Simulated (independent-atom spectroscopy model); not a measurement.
Model calculation of the refractive index n = 1 − δ + i β from Henke atomic scattering factors, independent atoms; the tables cover 30 eV to 30 keV.

The intended calculation: RbMgCO₃F, density 3.213 g/cm³, photon energy 5414.7 eV.

Question: This was typed. What does the program do?

```yaml
formula: RbMgCO3F
density: 3.213   # g/cm3
photon_energy: 45000   # eV
```

Answer: It refuses the input: photon energy outside the tables. The typed 45000 eV is above 30 keV. The sound input gives δ = 2.141e-05 and β = 9.586e-07.
